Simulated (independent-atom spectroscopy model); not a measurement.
X-ray fluorescence of Sr₃Sn₃Au₈

Material: Sr₃Sn₃Au₈, density 10.851 g/cm³ (from a DFT-relaxed cell). Calculated with the Sherman equation for a thick sample under monochromatic light: primary fluorescence only, ideal detector. Only a fixed set of main lines is modelled (Kα, Kβ; from Sc Lℓ, Lη, Lα, Lβ1-4,6,15, Lγ1-3; from Gd Mα and Mβ, which are rough), and Siegbahn partners within 80 eV are merged at their weighted mean. Lines under 1 keV or 0.3 % are left out.

Conditions: 22.163 keV photons, incidence 60°, take-off 40° from the surface.

| energy (keV) | assignment | relative intensity | depth (μm) |
| --- | --- | --- | --- |
| 2.121 | Au Mα1,2 | 1.9 | 0.43 |
| 2.203 | Au Mβ | 1.2 | 0.47 |
| 8.494 | Au Lℓ | 4.3 | 2.8 |
| 9.628 | Au Lα2 | 11.1 | 3.6 |
| 9.713 | Au Lα1 | 100.0 | 3.7 |
| 10.309 | Au Lη | 1.9 | 4.1 |
| 11.160 | Au Lβ6 | 1.8 | 4.7 |
| 11.205 | Au Lβ4 | 8.9 | 4.8 |
| 11.443 | Au Lβ1 | 84.8 | 5.0 |
| 11.583 | Au Lβ2,15 | 28.7 | 5.1 |
| 11.610 | Au Lβ3 | 11.0 | 5.1 |
| 13.382 | Au Lγ1 | 13.3 | 3.9 |
| 13.709 | Au Lγ2 | 2.0 | 4.1 |
| 13.807 | Au Lγ3 | 2.0 | 3.4 |
| 14.142 | Sr Kα1,2 | 61.8 | 3.5 |
| 15.832 | Sr Kβ1,3 | 11.0 | 4.0 |
| 16.085 | Sr Kβ2 | 1.5 | 4.1 |

The depth is the 1/e sampling depth of each line in this geometry.

No peak is listed for Sn: its lines are not excited, lie outside the range or fall under the cut.
